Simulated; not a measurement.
What relativity does to LaBi

```yaml
crystal:
  lattice:
    - [0.00000, 3.33028, 3.33028]
    - [3.33028, 0.00000, 3.33028]
    - [3.33028, 3.33028, 0.00000]
  atoms:
    - { symbol: La, position: [0.00000, 0.00000, 0.00000] }
    - { symbol: Bi, position: [0.50000, 0.50000, 0.50000] }
```

The cell comes from a relaxation on PAW files under the same functional, begun from a database entry that needn't be the ground state.

All-electron LAPW under PBE, with a Γ-centred 11×11×11 k mesh, Fermi–Dirac smearing of 0.05 eV, no spin polarisation. The basis error target is 0.5 meV/atom. The same cell is solved at each level of relativity (Schrödinger's equation, the scalar-relativistic one, Dirac's), and each level may then relax the cell.

```json
{"level": "scalar-relativistic", "P at the cell (GPa)": "0.02", "gap (eV)": "0.00", "relaxed V (Å³/atom)": "36.94"}
{"level": "non-relativistic", "P at the cell (GPa)": "3.29", "gap (eV)": "0.00", "relaxed V (Å³/atom)": "?"}
{"level": "with spin–orbit coupling", "P at the cell (GPa)": "?", "gap (eV)": "0.00", "relaxed V (Å³/atom)": "36.72"}
```

**Question.** Give the missing entry: row "with spin–orbit coupling", column "P at the cell (GPa)".

**Answer.** -0.27.

**Question.** Give the missing entry: row "non-relativistic", column "relaxed V (Å³/atom)".

**Answer.** 39.59.

**Question.** Does scalar relativity shrink or swell this crystal?

**Answer.** It shrinks it by 6.7 % in volume against the non-relativistic cell.

**Question.** How do the Löwdin populations move when relativity is switched off?

**Answer.** La 5d 2.02 → 1.96, La 4f 0.17 → 0.37, Bi 6s 1.66 → 1.55 electrons an atom. 

Run times: 6 timed runs behind this (inputs of 2 atoms) took 17 s to 4.8 min of wall time each (median 36 s), on one thread of Intel Xeon 6975P-C (Granite Rapids). Launch command: `dft run input.yaml --threads 1 --pin off --max-ram 2048MiB --backend cpu --events-out ev --progress --plain --runs-dir out`. The hosts were shared, and the program was a development build.
